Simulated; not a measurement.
Values for one crystal, relaxed and computed with LDA (plane waves, PAW); other levels are named.

Volume per atom: 21.59 Å³
Electronic character: metallic (no gap)
Bulk modulus (Birch–Murnaghan fit): 383 kbar
Mechanical stability: unstable (C has a negative eigenvalue)
Elastic constants (relaxed ions, GPa): C11 = 37.6, C12 = 39.2, C44 = 32.3
Pressure derivative B′: 4.1
Density of states at the Fermi level: 0.42 states/eV per atom (mean over ±0.08 eV)

Which compound is it?
A. Ga, body-centred tetragonal
B. Mg, bcc (W type)
C. Nb, bcc (W type)
D. V, bcc (W type)

B, Mg, bcc (W type)

Space group Im-3m (bcc (W type)). The first step of the workflow began from a Materials Project structure, measured or hypothetical; the Crystallography Open Database copy checked does not list it. It is not the phase usual at ambient conditions (space group No. 194). The cell was relaxed with LDA under the symmetry of its start. As this level gives no gap, shear constants depend on the k-mesh and smearing (Fermi–Dirac, 0.1 eV here).

Potentials: the earlier of the program's two PAW sets. The files were generated under PBE; for other functionals the program regenerates the frozen cores, and for LDA and PBEsol the local potential too.
